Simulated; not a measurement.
**Relaxation of CdPd**

Computed with DFT PBE, scalar-relativistic, plane waves, PAW. Run with 420 eV cutoff, 14×14×12 k-mesh, Gaussian smearing of 0.10 eV, no spin polarisation.

What was changed: uniaxial strain along c, with a, b and atoms relaxed: +6.0 %.

Command:

```bash
dft run input.yaml --threads 1 --pin off --max-ram 1331MiB --backend cpu --events-out ev --progress --plain --runs-dir out
```

Input:

```yaml
crystal:
  lattice:
    - [3.0166507995, 0.0, 0.0]
    - [0.0, 3.0166507995, 0.0]
    - [0.0, 0.0, 3.9460651649]
  atoms:
    - { symbol: Cd, position: [0.0, 0.0, 0.0] }
    - { symbol: Pd, position: [0.5, 0.5, 0.5] }
basis:
  ecutwfc: 420
kpoints:
  mp_grid: { grid: [14, 14, 12] }
hamiltonian:
  xc: pbe
scf:
  occupations: { method: gaussian, width: 0.1 }
output:
  forces: true
  stress: true
  eigenvalues: true
relax:
  adjacent_minimum: "off"
  f_tol: 0.008
  max_steps: 40
  cell: { stress_tol: 0.015, fix: [c, angles] }
```

F is the free energy. Steps run on the plane waves of an earlier cell, but the last one, and at times one on the way, on a freshly chosen basis, so a repeated geometry can differ a little in energy. The held parts of the cell keep their stress, so P needn't end at zero.

Steps:

```
step F − F(1) (eV) largest force component (eV/Å) V (Å³/atom) P (GPa)
   1         0.0000                           0.000       17.955    -2.96
   2        -0.0004                           0.000       17.369     0.54
   3        -0.0038                           0.000       17.670    -1.35
   4        -0.0038                           0.000       17.657    -1.28
   5        -0.0036                           0.000       17.657    -1.27
```

Relaxed structure:

```xyz
2
Lattice="2.9915 0.0000 0.0000 0.0000 2.9915 0.0000 0.0000 0.0000 3.9461" Properties=species:S:1:pos:R:3 pbc="T T T"
Cd    0.0000    0.0000    0.0000
Pd    1.4958    1.4958    1.9730
```

It takes space group P4/mmm (No. 123, tetragonal). The conventional cell has a = 2.992 Å, b = 2.992 Å, c = 3.946 Å, α = 90.00°, β = 90.00°, γ = 90.00°. Cd (site symmetry 4/mmm) has 8 Pd at 2.89 Å and 4 Cd at 2.99 Å as nearest neighbours. Around Pd (site symmetry 4/mmm) lie 8 Cd at 2.89 Å and 4 Pd at 2.99 Å.

The run converged. The run took of the order of 40 core-seconds.